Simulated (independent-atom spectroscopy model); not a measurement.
X-ray reflectivity of TaN / GaAs / LiNbO₃ / SrTiO₃

Model calculation of the specular X-ray reflectivity by Parratt recursion with Névot-Croce roughness and Henke factors; no beam divergence or background; θ is the grazing angle of incidence, not 2θ. Photon energy 6930.3 eV; layers from the top.

| layer | density (g/cm³) | thickness (nm) | roughness of its top (nm) |
| --- | --- | --- | --- |
| TaN | 14.1 | 10 | 0.51 |
| GaAs | 5.02 | 12.9 | 0.4 |
| LiNbO₃ | 4.61 | 4.98 | 0.76 |
| SrTiO₃ | 5.12 | substrate | 0.98 |

| θ (°) | log₁₀ R |
| --- | --- |
| 0.09 | -0.01 |
| 0.13 | -0.02 |
| 0.17 | -0.03 |
| 0.21 | -0.03 |
| 0.25 | -0.04 |
| 0.29 | -0.05 |
| 0.33 | -0.06 |
| 0.37 | -0.08 |
| 0.41 | -0.10 |
| 0.45 | -0.13 |
| 0.49 | -0.18 |
| 0.53 | -0.25 |
| 0.57 | -0.36 |
| 0.61 | -0.54 |
| 0.65 | -0.83 |
| 0.69 | -1.22 |
| 0.73 | -1.77 |
| 0.77 | -2.16 |
| 0.81 | -1.88 |
| 0.85 | -1.68 |
| 0.89 | -1.63 |
| 0.93 | -1.67 |
| 0.97 | -1.76 |
| 1.01 | -1.91 |
| 1.05 | -2.15 |
| 1.09 | -2.50 |
| 1.13 | -2.98 |
| 1.17 | -3.35 |
| 1.21 | -3.12 |
| 1.25 | -2.84 |
| 1.29 | -2.66 |
| 1.33 | -2.57 |
| 1.37 | -2.57 |
| 1.41 | -2.63 |
| 1.45 | -2.75 |
| 1.49 | -2.92 |
| 1.53 | -3.17 |
| 1.57 | -3.54 |
| 1.61 | -4.12 |
| 1.65 | -4.40 |
| 1.69 | -3.92 |
| 1.73 | -3.61 |
| 1.77 | -3.45 |
| 1.81 | -3.36 |
| 1.85 | -3.34 |
| 1.89 | -3.39 |
| 1.93 | -3.49 |
| 1.97 | -3.65 |
| 2.01 | -3.89 |
| 2.05 | -4.25 |
| 2.09 | -4.83 |
| 2.13 | -5.59 |
| 2.17 | -4.88 |
| 2.21 | -4.44 |
| 2.25 | -4.21 |
| 2.29 | -4.10 |
| 2.33 | -4.06 |
| 2.37 | -4.08 |
| 2.41 | -4.15 |
| 2.45 | -4.29 |

The reflectivity stays below one half from 0.57° on. Away from its ends the grid shows 4 minima deeper than 0.02 in log₁₀ R, and log₁₀ R is -4.3 at 2.45°.
